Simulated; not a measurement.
Cu$_{2}$Se in space group F-43m (No. 216; Cu on 4c, Cu on 4b, Se on 4a), a = b = c = 5.7386 Å, α = β = γ = 90.00°; the cell used has 3 atoms.

This is the r²SCAN-relaxed structure.

**Question.** All from plane-wave PAW r²SCAN, unless another level is named. Give the electronic character.

**Answer.** no gap, with almost no states at the Fermi level (zero-gap or semimetallic).

**Question.** And the formation energy from the elements (no fitted shifts)?

**Answer.** -0.001 eV/atom.

**Question.** What about the gap with spin–orbit coupling?

**Answer.** none (metallic).

The workflow started from an entry of the Crystallography Open Database (COD). Its standing as an ambient phase is unchecked. The cell was relaxed with r²SCAN under the symmetry of its start. At this level the phase is mechanically unstable. The run is not spin-polarised. A small band overlap can be real or an error of a semilocal functional. The references are the lowest solids computed at this level, not always the standard phases. Spin–orbit coupling is left out wherever it is not named.

Potentials: the later of the program's two PAW sets.
